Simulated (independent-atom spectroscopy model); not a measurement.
**Simulated characterisation of TbCu₄Au**

Density 11.503 g/cm³ (from a DFT-relaxed cell); formula mass 610 g/mol; mass fractions Tb 26.0 %, Cu 41.6 %, Au 32.3 %.

**Electron-excited X-ray lines.** Calculated thin-foil intensities (RBEB ionisation, xraylib yields and rates) for an ideal detector. Only a fixed set of main lines is modelled (Kα, Kβ; from Sc Lℓ, Lη, Lα, Lβ1-4,6,15, Lγ1-3; from Gd Mα and Mβ, which are rough), and Siegbahn partners within 80 eV are merged at their weighted mean. Lines under 0.5 % are left out.

Conditions: 200 keV beam, spectrum up to 20 keV.

Peaks as energy (keV) (assignment, relative intensity): 0.811 (Cu Lℓ, 6.2), 0.831 (Cu Lη, 1.5), 0.929 (Cu Lα1,2, 100.0), 0.949 (Cu Lβ1, 25.7), 1.022 (Cu Lβ3,4, 5.1), 1.239 (Tb Mα1,2, 15.3), 1.272 (Tb Mβ, 5.9), 2.121 (Au Mα1,2, 38.9), 2.203 (Au Mβ, 20.9), 5.546 (Tb Lℓ, 1.0), 6.269 (Tb Lα1,2, 24.0), 6.940 (Tb Lβ4, 2.1), 6.977 (Tb Lβ1, 10.6), 7.097 (Tb Lβ3, 2.9), 7.367 (Tb Lβ2,15, 4.0), 8.041 (Cu Kα1,2, 95.5), 8.105 (Tb Lγ1, 1.9), 8.413 (Tb Lγ2,3, 1.2), 8.494 (Au Lℓ, 1.3), 8.905 (Cu Kβ1,3, 12.8), 9.628 (Au Lα2, 2.6), 9.713 (Au Lα1, 23.2), 11.205 (Au Lβ4, 1.2), 11.443 (Au Lβ1, 9.2), 11.583 (Au Lβ2,15, 4.8), 11.610 (Au Lβ3, 1.4), 13.382 (Au Lγ1, 1.8).

**Photoelectron survey.** Simulated survey. Each area is atoms × Dirac-Hartree-Slater cross section × dipole angular factor (unpolarised light) × TPP-2M mean free path, with flat transmission and tabulated elemental binding energies, so there are no chemical shifts. The TPP-2M gap parameter is set to 0, which shortens the paths if the solid is an insulator. At this photon energy non-dipole terms are ignored and TPP-2M is extrapolated. Listed are full shells bound by more than 14 eV, with kinetic energy above 150 eV and area above 1 % of the strongest (a doublet is listed only if both partners pass the cuts on binding and kinetic energy, and then whole if its stronger partner passes 1 %); Auger lines and the 2s levels of N, O and F are left out, and shallow levels are bands in real solids.

Conditions: photon energy 9251.7 eV, 45° between source and analyser.

```csv
binding energy (eV),assignment,relative intensity
22.6,Tb 5p3/2,1.7
28.7,Tb 5p1/2,1.0
45.6,Tb 5s,1.3
57.2,Au 5p3/2,4.4
74.2,Au 5p1/2,2.8
75.1,Cu 3p3/2,5.3
77.3,Cu 3p1/2,2.9
83.9,Au 4f7/2,1.8
87.6,Au 4f5/2,1.5
107.2,Au 5s,2.7
122.5,Cu 3s,10.2
150.5,Tb 4d,9.7
284.1,Tb 4p3/2,12.5
322.4,Tb 4p1/2,7.6
335.1,Au 4d5/2,17.8
353.2,Au 4d3/2,13.4
396.0,Tb 4s,7.6
546.3,Au 4p3/2,25.2
642.7,Au 4p1/2,15.1
762.1,Au 4s,12.5
932.7,Cu 2p3/2,38.0
952.3,Cu 2p1/2,20.7
1096.7,Cu 2s,64.2
1241.1,Tb 3d5/2,26.0
1276.9,Tb 3d3/2,19.1
1611.0,Tb 3p3/2,50.9
1768.0,Tb 3p1/2,30.0
1968.0,Tb 3s,26.4
2206.0,Au 3d5/2,72.0
2291.0,Au 3d3/2,53.6
2743.0,Au 3p3/2,85.7
3148.0,Au 3p1/2,47.4
3425.0,Au 3s,33.3
7514.0,Tb 2p3/2,100.0
8252.0,Tb 2p1/2,40.2
8708.0,Tb 2s,14.2
8979.0,Cu 1s,70.4
```

**X-ray fluorescence.** Calculated with the Sherman equation for a thick sample under monochromatic light: primary fluorescence only, ideal detector. Only a fixed set of main lines is modelled (Kα, Kβ; from Sc Lℓ, Lη, Lα, Lβ1-4,6,15, Lγ1-3; from Gd Mα and Mβ, which are rough), and Siegbahn partners within 80 eV are merged at their weighted mean. Lines under 1 keV or 0.3 % are left out.

Conditions: 17.479 keV photons, incidence 45°, take-off 45° from the surface.

```csv
energy (keV),assignment,relative intensity,depth (μm)
2.121,"Au Mα1,2",1.0,0.31
2.203,Au Mβ,0.66,0.34
5.546,Tb Lℓ,0.36,1.6
6.269,"Tb Lα1,2",11.1,2.1
6.940,Tb Lβ4,1.8,2.5
6.977,Tb Lβ1,8.4,2.5
7.097,Tb Lβ3,2.6,2.6
7.367,"Tb Lβ2,15",2.5,2.8
8.041,"Cu Kα1,2",100.0,2.5
8.105,Tb Lγ1,1.5,2.6
8.413,"Tb Lγ2,3",1.0,2.5
8.494,Au Lℓ,3.0,2.5
8.905,"Cu Kβ1,3",13.5,2.6
9.628,Au Lα2,5.0,2.1
9.713,Au Lα1,45.0,2.1
10.309,Au Lη,0.85,2.4
11.160,Au Lβ6,0.79,2.7
11.205,Au Lβ4,3.3,2.7
11.443,Au Lβ1,37.6,2.8
11.583,"Au Lβ2,15",12.8,2.9
11.610,Au Lβ3,4.0,2.9
13.382,Au Lγ1,8.3,3.2
13.709,Au Lγ2,1.0,3.3
13.807,Au Lγ3,1.2,3.1
```

The depth is the 1/e sampling depth of each line in this geometry.

**X-ray optical constants.** Calculated from Henke scattering factors for independent atoms, n = 1 − δ + iβ; rough below about 100 eV and near edges. The attenuation length counts photoabsorption alone, and no critical angle is given where β exceeds 0.3 δ.

```
hν (eV)          δ          β  attenuation length (μm)  critical angle (°)
    117  3.495e-02  3.301e-02                   0.0255                   –
    277  1.127e-02  7.225e-03                   0.0493                   –
  676.8  2.551e-03  9.801e-04                    0.149                   –
 1486.7  7.300e-04  3.084e-04                    0.215                   –
 8047.8  2.887e-05  2.338e-06                     5.24               0.435
  10100  1.895e-05  2.184e-06                     4.47               0.353
  16700  7.264e-06  5.490e-07                     10.8               0.218
22162.9  4.151e-06  1.933e-07                     23.0               0.165
```

The total electron density is 2.95 per Å³.
